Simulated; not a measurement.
The relaxed structure here is a generated cell of TiSi2: the first start was made by placing the elements on the sites of a structure type, and the end was not matched to a known phase here, so it may be hypothetical. Known forms of TiSi2 include space group No. 63, 70.

A relaxed structure of TiSi$_{2}$. Space group Pmma (No. 51). These are r2SCAN (plane waves to 500 eV, PAW, scalar-relativistic) values and carry that method's errors.

```xyz
6
Lattice="8.3591 0.0000 0.0000 0.0000 2.6276 0.0000 0.0000 0.0000 4.6229" Properties=species:S:1:pos:R:3 pbc="T T T"
Si     0.0000     0.0000     0.0000
Si     4.1796     0.0000     0.0000
Si     6.2693     0.0000     1.4475
Si     2.0898     0.0000     3.1754
Ti     6.2693     1.3138     3.7048
Ti     2.0898     1.3138     0.9181
```

```json
{
 "volume_per_atom": "16.92 Å³",
 "band_gap": "zero (metallic)",
 "Density of states at the Fermi level": "about 0.38 states/eV/atom (0.05 eV Fermi–Dirac broadening, 6×18×10 k-mesh)",
 "shortest_distances": "Si–Si 2.54 Å; Si–Ti 2.61 Å; Ti–Ti 2.63 Å",
 "k-mesh": "6×18×10"
}
```

Band energies at high-symmetry points (eV from the Fermi level; labels of this space group; no spin-orbit coupling), from −5 eV up to 1.3 eV:

```tsv
point	energies
Γ	-4.70 -4.01 -3.28 -2.66 -1.77 -1.61 -1.54 -0.72 0.24
X	-4.03 -4.03 -3.16 -3.16 -1.03 -1.03 -0.90 -0.90 -0.59 -0.59
S	-4.49 -4.49 -3.49 -3.49 -3.28 -3.28 -0.40 -0.40 1.00 1.00
Y	-4.40 -3.41 -3.17 -3.01 -2.91 -0.28 0.15 0.83 0.89 0.94
Z	-3.36 -2.67 -2.37 -0.96 -0.90 -0.69
U	-3.54 -3.54 -1.75 -1.75 -0.81 -0.81
R	-4.85 -4.85 -3.34 -3.34 -2.48 -2.48 -0.67 -0.67 0.23 0.23 0.90 0.90
T	-4.34 -4.33 -3.37 -2.81 -2.68 -2.25 -1.71 0.10 0.12 0.36 0.45 0.65 0.95
```

No spin polarisation in the result.

The run could not lose the symmetry of its start, so the end can be a saddle point.

It was reached from a disturbed copy of a P4/mmm (No. 123) cell, against which it lies -0.05 eV/atom.
